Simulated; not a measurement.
## RaAg3 in the BiF3-type structure

Level of theory: DFT, PBEsol, scalar-relativistic, no spin polarisation; plane waves to 600 eV with PAW datasets, Γ-centred 8×8×8 mesh, 0.05 eV Gaussian smearing; PAW files: the program's generated set soft_2.

```
Ra Ag
1.0
     0.00000    3.73925    3.73925
     3.73925    0.00000    3.73925
     3.73925    3.73925    0.00000
Ra Ag
1 3
Direct
  0.00000 0.00000 0.00000
  0.50000 0.50000 0.50000
  0.25000 0.25000 0.25000
  0.75000 0.75000 0.75000
```

This is a trial structure made by placing the elements on a prototype's sites, so it needn't be the stable form.

Cell and atoms are those of this level's equilibrium.

The cell has space group Fm-3m (read at 0.01 Å). In it the stress is 0.00, 0.00, 0.00, 0.00, 0.00, 0.00 GPa and the largest force component 0.000 eV/Å. Each change below starts from this cell, without further relaxation. Stress is in GPa, positive in compression, in the order xx, yy, zz, yz, xz, xy; energies are counted from the cell above and are free energies with the smearing's entropy, which match forces and stress in a metal.

**Question.** What happens when atom 1 (Ra) is moved by 0.20 Å along z?

**Answer.** The energy changes by 94.9 meV per cell, and the force on it along the shift is -0.947 eV/Å (−F/u = 4.73 eV/Å²). Stress: 0.40, 0.40, 0.07, 0.00, 0.00, 0.00.
```
atom  Fx (eV/Å)     Fy      Fz
 Ra1      0.000  0.000  -0.947
 Ag2      0.000  0.000   0.180
 Ag3      0.000  0.000   0.383
 Ag4      0.000  0.000   0.383
```
In a harmonic crystal the energy would rise by −½F·u = ½ × 4.73 × 0.20² eV = 94.7 meV, which matches.

**Question.** What stress follows from an engineering strain of -1 % in yz, atoms carried along?

**Answer.** 0.01, 0.01, 0.01, 0.18, 0.00, 0.00 GPa; the energy changes by 0.6 meV per cell.
```tsv
atom	Fx (eV/Å)	Fy	Fz
Ra1	0.000	0.000	0.000
Ag2	0.000	0.000	0.000
Ag3	0.056	0.000	0.000
Ag4	-0.056	0.000	0.000
```
The change of the stress over the strain gives a clamped-atom stiffness of about 17.7 GPa for this component.

For elements this heavy, spin–orbit coupling would shift levels and gaps; it isn't included here.

Timing: 3 timed runs behind this (PBEsol single point; inputs of 4 atoms) took 11 to 17 s of wall time each, on 4 threads (processor not recorded). The program was a development build.
